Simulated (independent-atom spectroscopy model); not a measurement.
## X-ray reflectivity of Co / SrTiO₃

Model calculation of the specular X-ray reflectivity by Parratt recursion with Névot-Croce roughness and Henke factors; no beam divergence or background; θ is the grazing angle of incidence, not 2θ. Photon energy 6930.3 eV; layers from the top.

| layer | density (g/cm³) | thickness (nm) | roughness of its top (nm) |
| --- | --- | --- | --- |
| Co | 7.63 | 10.4 | 0.42 |
| SrTiO₃ | 5.12 | substrate | 0.33 |

```
θ (°)  log₁₀ R
  0.1     0.00
 0.15    -0.01
  0.2    -0.01
 0.25    -0.02
  0.3    -0.02
 0.35    -0.04
  0.4    -0.19
 0.45    -0.42
  0.5    -0.75
 0.55    -1.19
  0.6    -1.70
 0.65    -2.07
  0.7    -2.07
 0.75    -2.01
  0.8    -2.02
 0.85    -2.11
  0.9    -2.28
 0.95    -2.52
    1    -2.82
 1.05    -3.10
  1.1    -3.17
 1.15    -3.08
  1.2    -3.00
 1.25    -2.98
  1.3    -3.03
 1.35    -3.16
  1.4    -3.35
 1.45    -3.60
  1.5    -3.87
 1.55    -3.98
  1.6    -3.90
 1.65    -3.78
  1.7    -3.72
 1.75    -3.72
  1.8    -3.80
 1.85    -3.94
  1.9    -4.16
 1.95    -4.43
    2    -4.66
 2.05    -4.66
  2.1    -4.52
 2.15    -4.40
  2.2    -4.35
 2.25    -4.37
  2.3    -4.47
 2.35    -4.64
  2.4    -4.89
 2.45    -5.19
  2.5    -5.38
 2.55    -5.27
```

The reflectivity stays below one half from 0.45° on. Away from its ends the grid shows 5 minima deeper than 0.02 in log₁₀ R, and log₁₀ R is -5.3 at 2.55°.
